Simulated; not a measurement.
Relaxed FeCo (CsCl type):

```xyz
2
Lattice="2.8450 0.0000 0.0000 0.0000 2.8450 0.0000 0.0000 0.0000 2.8450" Properties=species:S:1:pos:R:3 pbc="T T T"
Fe     0.0000     0.0000     0.0000
Co     1.4225     1.4225     1.4225
```

Scan: atom 2 (Co, nearest neighbour Fe at 2.464 Å; its periodic images, 2.8 Å or more away, move with it) is displaced towards the nearest neighbour, direction (-0.577, -0.577, -0.577) in Cartesian axes, by s. The other atoms stay.

The numbers are results of PBE (plane waves to 420 eV, PAW, scalar-relativistic), not measurements. k mesh 13×13×13 (Γ-centred), Fermi-Dirac smearing 0.05 eV. With partly filled bands, energies and forces of such displacements shift with the k mesh and the smearing. F∥ is the force on the atom along that direction. FeCo was relaxed with its symmetry unable to fall. Relaxed FeCo ends ferromagnetic. The PAW data are the program's earlier set. The magnetic order is the one the run started from; other orders were not tried.

```csv
s (Å),F∥ (eV/Å)
-0.490,5.448
-0.392,3.654
-0.294,2.307
-0.196,1.364
-0.098,0.634
0.000,0.000
0.098,-0.634
0.196,-1.364
0.294,-2.307
0.392,-3.654
0.490,-5.448
```

**Question.** What is the force constant k = d²E/ds² of this move at s = 0?

**Answer.** 6.30 eV/Å². The forces along the line at the two nearest points give (0.634 − (-0.634)) / (2·0.098) = 6.47 eV/Å²; the next pair corrects for the finite step.

**Question.** With two atoms in the cell this is the zone-centre optical mode. What wavenumber follows?

**Answer.** 244 cm⁻¹. Reduced mass μ = 28.67 u; ν̃ = 521.5·√(k/μ) with k = 6.30 eV/Å².

(A displaced cell: forces are minus the slopes of the energy, force constants its curvatures, and phonons follow from these.)
